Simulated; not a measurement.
A starting guess for C$_{3}$H$_{2}$BO:

```xyz
42
Lattice="11.8519 7.4998 0.0000 -11.8519 7.4998 0.0000 -0.5609 0.0000 3.6607" Properties=species:S:1:pos:R:3 pbc="T T T"
B      4.1467     8.6949     2.8294
B      4.1467     6.3047     2.8294
B      2.4368     7.4998     1.6627
B     -4.7075     6.3047     0.8313
B     -4.7075     8.6949     0.8313
B     -2.9977     7.4998     1.9980
O      3.0067     6.3047     2.0516
O      3.0067     8.6949     2.0516
O      4.7166     7.4998     3.2183
O     -3.5676     8.6949     1.6091
O     -3.5676     6.3047     1.6091
O     -5.2775     7.4998     0.4424
C      4.7869    10.0372     3.2662
C      4.7869     4.9623     3.2662
C      1.1565     7.4998     0.7891
C     -5.3477     4.9623     0.3945
C     -5.3477    10.0372     0.3945
C     -1.7173     7.4998     2.8717
C      6.5024    10.0384     0.3933
C      4.2104     3.7511     2.8729
C      0.5782     8.7098     0.3945
C     -7.0633     4.9611     3.2674
C     -4.7712    11.2484     0.7879
C     -1.1391     6.2898     3.2662
C     -1.1391     8.7098     3.2662
C     -7.0633    10.0384     3.2674
C     -4.7712     3.7511     0.7879
C      0.5782     6.2898     0.3945
C      6.5024     4.9611     0.3933
C      4.2104    11.2484     2.8729
H      6.9518     9.1008     0.7000
H      3.3149     3.7488     2.2619
H      1.0243     9.6498     0.6989
H     -7.5127     5.8988     2.9607
H     -3.8758    11.2508     1.3989
H     -1.5851     5.3498     2.9618
H     -1.5851     9.6498     2.9618
H     -7.5127     9.1008     2.9607
H     -3.8758     3.7488     1.3989
H      1.0243     5.3498     0.6989
H      6.9518     5.8988     0.7000
H      3.3149    11.2508     2.2619
```

Question: What pressure and largest force component does plane-wave PAW r²SCAN+D4 find here?

Answer: -0.4 GPa and 0.76 eV/Å.

Question: Cell and atoms are relaxed under the start's symmetry. What changes?

Answer: The volume shrinks by 0.9 % and the energy changes by -2 meV/atom; space group C2/m. Structure at the end of this first relaxation, on a 2×2×7 k-mesh:
```xyz
42
Lattice="11.3842 7.5125 0.2529 -11.3842 7.5125 -0.2529 -0.4606 0.0000 3.7618" Properties=species:S:1:pos:R:3 pbc="T T T"
B      4.0436     8.7147     2.9935
B      4.0436     6.3104     2.9935
B      2.3970     7.5125     1.7329
B     -4.5042     6.3104     0.7683
B     -4.5042     8.7147     0.7683
B     -2.8576     7.5125     2.0289
O      2.9618     6.3229     2.1398
O      2.9618     8.7022     2.1398
O      4.5641     7.5125     3.4302
O     -3.4224     8.7022     1.6220
O     -3.4224     6.3229     1.6220
O     -5.0247     7.5125     0.3317
C      4.6615    10.0516     3.4673
C      4.6615     4.9735     3.4673
C      1.1578     7.5125     0.8027
C     -5.1222     4.9735     0.2946
C     -5.1222    10.0516     0.2946
C     -1.6184     7.5125     2.9591
C      6.2953    10.0680     0.4708
C      4.0666     3.7519     3.1311
C      0.5696     8.7161     0.3937
C     -6.7560     4.9571     3.2911
C     -4.5272    11.2732     0.6307
C     -1.0302     6.3089     3.3681
C     -1.0302     8.7161     3.3681
C     -6.7560    10.0680     3.2911
C     -4.5272     3.7519     0.6307
C      0.5696     6.3089     0.3937
C      6.2953     4.9571     0.4708
C      4.0666    11.2732     3.1311
H      6.7617     9.1276     0.7416
H      3.1656     3.7519     2.5294
H      1.0165     9.6524     0.7062
H     -7.2224     5.8975     3.0203
H     -3.6262    11.2732     1.2325
H     -1.4771     5.3726     3.0557
H     -1.4771     9.6524     3.0557
H     -7.2224     9.1276     3.0203
H     -3.6262     3.7519     1.2325
H      1.0165     5.3726     0.7062
H      6.7617     5.8975     0.7416
H      3.1656    11.2732     2.5294
```

The start is a constructed model of the covalent organic framework COF-1: boroxine rings joined by 1,4-phenylene, in sheets stacked inclined by 1.6 Å a layer. Other stackings were not compared here. The r²SCAN+D4 relaxation kept the symmetry of its start; whether a distortion lowers the energy is not shown.

Potentials: the later of the program's two PAW sets.
